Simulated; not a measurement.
Cl (molecular I2 type), relaxed with r²SCAN+D4 (plane waves, PAW): a = 6.3748 Å, b = 4.0712 Å, c = 8.1950 Å, α = 90.00°, β = 90.00°, γ = 90.00°.

| Item | Result |
|---|---|
| gap (eV) | 2.62 |

Question: The same phase is relaxed and computed with r²SCAN in the same code. What are the cell and these values now?

Answer: a = 6.5419 Å, b = 4.1262 Å, c = 8.2823 Å, α = 90.00°, β = 90.00°, γ = 90.00°.

- gap (eV) = 2.63

Gas or liquid at ambient conditions: Cl, molecular I2 type. Weakly bound layers, chains or molecules computed without a dispersion correction, so cells and soft constants are ill determined: Cl, molecular I2 type with r²SCAN. All cells were relaxed under the symmetry of their starts (and spin orders); stability against distortions was not tested throughout.

Potentials: the later of the program's two PAW sets.

The program is a plane-wave DFT code.
